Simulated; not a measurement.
Relaxed Sr(GaH)$_{2}$ (space group P-3m1):

```
Sr(GaH)2
1.0
    4.35174     0.00000     0.00000
   -2.17587     3.76872     0.00000
    0.00000     0.00000     4.57473
Sr Ga H
1 2 2
Direct
  0.00000   0.00000   0.00000
  0.33333   0.66667   0.46554
  0.66667   0.33333   0.53446
  0.33333   0.66667   0.09533
  0.66667   0.33333   0.90467
```

In each cell atom 1 (Sr, nearest neighbour H at 2.550 Å; its periodic images, 4.4 Å or more away, move with it) moves by s·(0.577, 0.577, 0.577) (along Cartesian [111]), the rest being held.

Calculation: PBEsol (plane waves to 420 eV, PAW, scalar-relativistic). k mesh 7×7×6 (Γ-centred), Fermi-Dirac smearing 0.05 eV. E stands for the smeared free energy. With partly filled bands, energies and forces of such displacements shift with the k mesh and the smearing. Sr(GaH)2 was relaxed with its symmetry unable to fall. ΔE is measured from the undisplaced structure.

Task: Estimate the ΔE (meV/cell) for s (Å) = -0.770, -0.462, -0.308, -0.154, 0.154, 0.462, 0.616, 0.770.

Result: 
```
s (Å)   ΔE (meV/cell)
------  -------------
-0.770           1281
-0.462            393
-0.308            165
-0.154             40
0.154              40
0.462             393
0.616             753
0.770            1281
```

(A displaced cell: forces are minus the slopes of the energy, force constants its curvatures, and phonons follow from these.)
